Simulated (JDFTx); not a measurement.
An input for JDFTx (a modified build) (TiH2(001), CANDLE, water, 2 M KF; bohr, hartree) and the course of its log:

```
lattice \
  6.0507707702 0.0000000000 0.0000000000 \
  0.0000000000 6.0507707702 0.0000000000 \
  0.0000000000 0.0000000000 42.1408925792
coords-type Lattice
ion H 0.5000000000 0.0000000000 -0.1358755299 0
ion H 0.0000000000 0.5000000000 -0.1358755299 0
ion H 0.0000000000 0.5000000000 -0.0467245520 0
ion H 0.5000000000 0.0000000000 -0.0467245520 0
ion H 0.5000000000 0.0000000000 0.0467245520 0
ion H 0.0000000000 0.5000000000 0.0467245520 0
ion H 0.0000000000 0.5000000000 0.1358755299 0
ion H 0.5000000000 0.0000000000 0.1358755299 0
ion Ti 0.5000000000 0.5000000000 -0.0934491030 0
ion Ti 0.0000000000 0.0000000000 0.0000000000 0
ion Ti 0.5000000000 0.5000000000 0.0934491030 0
ion-species pseudo/h_pbe_v1.4.upf
ion-species pseudo/ti_pbe_v1.4.upf
elec-cutoff 20 100
elec-ex-corr gga-PBE
coulomb-interaction Slab 001
coulomb-truncation-embed 0 0 0
kpoint-folding 6 6 1
elec-smearing Fermi 0.01
elec-n-bands 37
target-mu -0.166842
electronic-scf nIterations 100 energyDiffThreshold 1e-07
fluid LinearPCM
pcm-variant CANDLE
fluid-solvent H2O
fluid-cation K+ 2
fluid-anion F- 2
fluid-minimize nIterations 400 knormThreshold 1e-12
wavefunction read f0.wfns
elec-initial-eigenvals f0.eigenvals
elec-initial-fillings read f0.fillings
fluid-initial-state f0.fluidState
dump-name f0_u1.$VAR
dump End State Ecomponents EigStats BandEigs Forces ElecDensity IonicPositions Fillings Kpoints Dtot FluidDebug BoundCharge FluidDensity
```

```
[one cycle in 5 is shown, and the last three; fluid-solver lines are left out]
	FillingsUpdate:  mu: -0.166842000  nElectrons: 46.674192
SCF: Cycle:  0   G: -170.692470420122390   dG: +1.689e+00   |Residual|: 2.515e-01   |deigs|: 2.381e-05
	FillingsUpdate:  mu: -0.166842000  nElectrons: 44.313894
SCF: Cycle:  5   G: -172.371931147560048   dG: -5.719e-03   |Residual|: 2.128e-02   |deigs|: 4.347e-03
	FillingsUpdate:  mu: -0.166842000  nElectrons: 45.037989
SCF: Cycle: 10   G: -172.197239327719245   dG: +1.586e-01   |Residual|: 9.431e-02   |deigs|: 5.430e-03
	FillingsUpdate:  mu: -0.166842000  nElectrons: 44.778798
SCF: Cycle: 15   G: -172.315090716812847   dG: +5.216e-02   |Residual|: 5.758e-02   |deigs|: 3.569e-03
	FillingsUpdate:  mu: -0.166842000  nElectrons: 68.837692
SCF: Cycle: 20   G: -18.393453439873916   dG: -8.050e+01   |Residual|: 2.541e+00   |deigs|: 2.132e-01
	FillingsUpdate:  mu: -0.166842000  nElectrons: 48.853854
SCF: Cycle: 25   G: -167.339609651750322   dG: +2.069e+00   |Residual|: 4.618e-01   |deigs|: 7.286e-02
	FillingsUpdate:  mu: -0.166842000  nElectrons: 44.284004
SCF: Cycle: 30   G: -172.383883986595634   dG: -9.199e-03   |Residual|: 8.303e-03   |deigs|: 1.649e-03
	FillingsUpdate:  mu: -0.166842000  nElectrons: 44.416577
SCF: Cycle: 35   G: -172.373494594177856   dG: -1.130e-02   |Residual|: 2.213e-02   |deigs|: 8.758e-04
	FillingsUpdate:  mu: -0.166842000  nElectrons: 44.943050
SCF: Cycle: 40   G: -172.265809308579946   dG: +2.189e-02   |Residual|: 6.968e-02   |deigs|: 1.328e-02
	FillingsUpdate:  mu: -0.166842000  nElectrons: 44.456933
SCF: Cycle: 45   G: -172.365149060258176   dG: -4.230e-03   |Residual|: 2.383e-02   |deigs|: 4.723e-04
	FillingsUpdate:  mu: -0.166842000  nElectrons: 44.690650
SCF: Cycle: 50   G: -172.335635068977581   dG: +3.233e-02   |Residual|: 4.549e-02   |deigs|: 2.507e-03
	FillingsUpdate:  mu: -0.166842000  nElectrons: 44.953378
SCF: Cycle: 55   G: -172.269037026630372   dG: +1.947e-02   |Residual|: 6.883e-02   |deigs|: 5.941e-04
	FillingsUpdate:  mu: -0.166842000  nElectrons: 45.250167
SCF: Cycle: 60   G: -172.144089758692587   dG: +1.477e-01   |Residual|: 9.652e-02   |deigs|: 3.510e-03
	FillingsUpdate:  mu: -0.166842000  nElectrons: 44.631387
SCF: Cycle: 65   G: -172.343820529243175   dG: +3.176e-03   |Residual|: 4.257e-02   |deigs|: 2.216e-04
	FillingsUpdate:  mu: -0.166842000  nElectrons: 44.591689
SCF: Cycle: 70   G: -172.349722408621375   dG: +1.477e-03   |Residual|: 3.776e-02   |deigs|: 6.889e-04
	FillingsUpdate:  mu: -0.166842000  nElectrons: 44.414595
SCF: Cycle: 75   G: -172.373635006332677   dG: -2.267e-02   |Residual|: 1.896e-02   |deigs|: 1.725e-03
	FillingsUpdate:  mu: -0.166842000  nElectrons: 44.038034
SCF: Cycle: 80   G: -172.375857935964632   dG: +1.806e-03   |Residual|: 1.590e-02   |deigs|: 8.616e-04
	FillingsUpdate:  mu: -0.166842000  nElectrons: 43.951823
SCF: Cycle: 85   G: -172.363041107475453   dG: +4.760e-03   |Residual|: 2.330e-02   |deigs|: 1.167e-03
	FillingsUpdate:  mu: -0.166842000  nElectrons: 43.897133
SCF: Cycle: 90   G: -172.351745341009064   dG: +6.916e-03   |Residual|: 2.821e-02   |deigs|: 4.349e-04
	FillingsUpdate:  mu: -0.166842000  nElectrons: 43.724588
SCF: Cycle: 95   G: -172.300237074148839   dG: +6.208e-02   |Residual|: 4.339e-02   |deigs|: 2.658e-03
	FillingsUpdate:  mu: -0.166842000  nElectrons: 43.981652
SCF: Cycle: 97   G: -172.367678492783995   dG: -8.553e-02   |Residual|: 2.083e-02   |deigs|: 3.507e-03
	FillingsUpdate:  mu: -0.166842000  nElectrons: 43.934281
SCF: Cycle: 98   G: -172.359321919007755   dG: +8.357e-03   |Residual|: 2.509e-02   |deigs|: 8.571e-04
	FillingsUpdate:  mu: -0.166842000  nElectrons: 43.912858
SCF: Cycle: 99   G: -172.355034030973968   dG: +4.288e-03   |Residual|: 2.693e-02   |deigs|: 8.711e-04
SCF: None of the convergence criteria satisfied after 100 iterations.
IonicMinimize: Iter:   0  G: -172.355034030973968  |grad|_K:  0.000e+00
IonicMinimize: Converged (|grad|_K<1.000000e-04).
```

This run gave no converged result. The electronic loop ended without meeting its threshold, so the last energy, electron count and forces aren't results.
